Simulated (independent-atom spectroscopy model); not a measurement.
Model calculation of the specular X-ray reflectivity by Parratt recursion with Névot-Croce roughness and Henke factors; no beam divergence or background; θ is the grazing angle of incidence, not 2θ. Photon energy 8047.8 eV (λ = 1.5406 Å).

**Question.** A film of In lies on Si (density 2.33 g/cm³, roughness 0.98 nm). What thickness, density and surface roughness give this curve?

| θ (°) | log₁₀ R |
| --- | --- |
| 0.09 | -0.02 |
| 0.13 | -0.04 |
| 0.17 | -0.05 |
| 0.21 | -0.07 |
| 0.25 | -0.10 |
| 0.29 | -0.15 |
| 0.33 | -0.30 |
| 0.37 | -0.94 |
| 0.41 | -0.99 |
| 0.45 | -1.35 |
| 0.49 | -1.87 |
| 0.53 | -1.60 |
| 0.57 | -1.81 |
| 0.61 | -2.40 |
| 0.65 | -2.22 |
| 0.69 | -2.13 |
| 0.73 | -2.45 |
| 0.77 | -2.84 |
| 0.81 | -2.60 |
| 0.85 | -2.58 |
| 0.89 | -2.88 |
| 0.93 | -3.14 |
| 0.97 | -2.96 |
| 1.01 | -2.94 |
| 1.05 | -3.18 |
| 1.09 | -3.39 |
| 1.13 | -3.27 |
| 1.17 | -3.25 |
| 1.21 | -3.43 |
| 1.25 | -3.60 |
| 1.29 | -3.55 |
| 1.33 | -3.53 |
| 1.37 | -3.65 |
| 1.41 | -3.79 |
| 1.45 | -3.79 |
| 1.49 | -3.77 |
| 1.53 | -3.85 |
| 1.57 | -3.96 |
| 1.61 | -3.99 |
| 1.65 | -3.99 |
| 1.69 | -4.04 |
| 1.73 | -4.13 |
| 1.77 | -4.17 |
| 1.81 | -4.18 |
| 1.85 | -4.22 |
| 1.89 | -4.29 |
| 1.93 | -4.33 |
| 1.97 | -4.36 |
| 2.01 | -4.39 |
| 2.05 | -4.44 |
| 2.09 | -4.48 |
| 2.13 | -4.52 |
| 2.17 | -4.55 |
| 2.21 | -4.59 |
| 2.25 | -4.63 |
| 2.29 | -4.66 |
| 2.33 | -4.69 |
| 2.37 | -4.73 |
| 2.41 | -4.77 |
| 2.45 | -4.80 |

**Answer.** The curve was made with thickness 25.7 nm, density 6.24 g/cm³ and roughness 0.17 nm. In a fit the fringe spacing fixes the thickness, the fringe contrast, and the critical angle where the film's is the higher one, the density, and the decay at high angle the roughness. Three successive clear minima on this grid, from 0.93° to 1.25°, give λ/(2Δsin θ) ≈ 28 nm without a refraction correction.
